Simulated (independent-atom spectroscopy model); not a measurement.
## GdFeB₄: ion backscattering

Material: GdFeB₄, density 7.279 g/cm³ (from a DFT-relaxed cell). Calculated for a thin film: kinematic factor at the mean atomic weight, Rutherford cross section in the laboratory frame with L'Ecuyer screening, area = atoms × cross section. Energy loss, isotope splitting and nuclear resonances are left out, resolution is ideal, and atoms about as light as the ion give no peak.

Input settings:

```yaml
task: "rbs"
elements: ["Gd", "Fe", "B"]
counts: [1, 1, 4]
density: 7.279   # g/cm^3
ion: "H"
ion_energy: 0.1   # MeV
scattering_angle: 120   # deg
```

Conditions: 0.1 MeV ¹H ions, scattering angle 120°.

```tsv
energy (keV)	assignment	relative intensity	kinematic factor	cross section (b/sr)
75.5	B	2.8	0.7554	5.68
94.7	Fe	18.2	0.9473	150
98.1	Gd	100.0	0.9810	824
```

Question: How do the shares of the listed intensity compare with the atomic fractions?

Answer: Gd: 82.7 % of the intensity, 16.7 % of the atoms; Fe: 15.0 % of the intensity, 16.7 % of the atoms; B: 2.3 % of the intensity, 66.7 % of the atoms. The Rutherford cross section grows roughly as Z².
